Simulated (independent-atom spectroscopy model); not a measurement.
Calculated thin-foil intensities (RBEB ionisation, xraylib yields and rates) for an ideal detector. Only a fixed set of main lines is modelled (Kα, Kβ; from Sc Lℓ, Lη, Lα, Lβ1-4,6,15, Lγ1-3; from Gd Mα and Mβ, which are rough), and Siegbahn partners within 80 eV are merged at their weighted mean. Lines under 0.5 % are left out. Conditions: 80 keV beam, spectrum up to 20 keV.

Question: Every element of the compound shows at least one peak. Which elements are present, and in what ratio?

```
energy (keV)  relative intensity
       1.686                0.87
       1.922                22.2
       1.996                 9.5
       2.050               100.0
       2.068                 1.4
       2.127                46.5
       8.266                 2.6
       9.362                 5.3
       9.443                46.4
      10.840                0.62
      10.854                 2.3
      11.071                18.4
      11.235                 2.8
      11.248                 9.5
      12.942                 3.6
      13.273                0.59
      13.361                0.74
      14.933                 8.9
      16.734                 1.4
```

In this model the signal per atom, relative to the largest, is 0.667 for the peak at 1.922, 1.00 for the peak at 2.050.

Answer: YPt₃. Assignments: 1.686 Y Lℓ, 1.922 Y Lα1,2, 1.996 Y Lβ1, 2.050 Pt Mα1,2, 2.068 Y Lβ3,4, 2.127 Pt Mβ, 8.266 Pt Lℓ, 9.362 Pt Lα2, 9.443 Pt Lα1, 10.840 Pt Lβ6, 10.854 Pt Lβ4, 11.071 Pt Lβ1, 11.235 Pt Lβ3, 11.248 Pt Lβ2,15, 12.942 Pt Lγ1, 13.273 Pt Lγ2, 13.361 Pt Lγ3, 14.933 Y Kα1,2, 16.734 Y Kβ1,3. Intensity over signal per atom gives Y 22.2/0.667 ≈ 33, Pt 100.0/1.00 ≈ 100, in the ratio 1 : 3.
